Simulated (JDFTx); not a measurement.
System: VPt2(011) (Immm bulk; lattice of mp-12108, not re-optimised at this level), 1x1 cell of 8 atoms in 8 planes (Pt outermost, slab composition V2Pt6), area 12.51 Å² a face, 7.8 Å between the outermost planes in a cell 24.0 Å high; k mesh 8×8×1, Fermi width 0.01 Ha, no spin polarisation. Whether this polymorph is the ambient one wasn't checked. Neither spin polarisation nor a larger cell was tried.

Profiles through the double layer of this slab, charged, in SCCS (g09 parameters), water, 0.5 M KF; PBE, GBRV ultrasoft potentials, plane waves to 20/100 Ha, JDFTx (a modified build). z is the height above the outermost atoms, φ the plane-averaged electrostatic potential energy of an electron (zero in the bulk liquid), ρ_b the bound charge of solvent and ions, s the cavity shape function (0 in the solid, 1 in the liquid).

| z (Å) | n (e/Å³) | s | φ (eV) | ρ_b (10⁻³ e/Å³) |
|---|---|---|---|---|
| 0.89 | 0.1816 | 0.00 | -0.346 | 0.00 |
| 1.34 | 0.0437 | 0.00 | -0.392 | 0.56 |
| 1.80 | 0.0117 | 0.01 | -0.102 | 2.76 |
| 2.26 | 0.0033 | 0.20 | 0.015 | 0.98 |
| 2.72 | 0.0010 | 0.84 | 0.024 | 0.78 |
| 3.17 | 0.0003 | 1.00 | 0.021 | 0.34 |
| 3.63 | 0.0001 | 1.00 | 0.019 | 0.11 |
| 4.09 | 0.0000 | 1.00 | 0.017 | 0.04 |
| 4.54 | 0.0000 | 1.00 | 0.016 | 0.01 |
| 5.00 | 0.0000 | 1.00 | 0.014 | 0.01 |
| 5.46 | 0.0000 | 1.00 | 0.013 | 0.00 |
| 5.92 | 0.0000 | 1.00 | 0.011 | 0.00 |
| 6.37 | 0.0000 | 1.00 | 0.010 | 0.00 |
| 6.83 | 0.0000 | 1.00 | 0.009 | 0.00 |
| 7.29 | 0.0000 | 1.00 | 0.008 | 0.00 |
| 7.74 | 0.0000 | 1.00 | 0.007 | 0.00 |

Problem. Is the electrode positively or negatively charged, and roughly by how much?

Solution. Negatively: σ = -4.1 μC/cm² per face. The liquid's bound charge is of the opposite sign overall, and far from the surface φ decays with the screening length (4.3 Å).
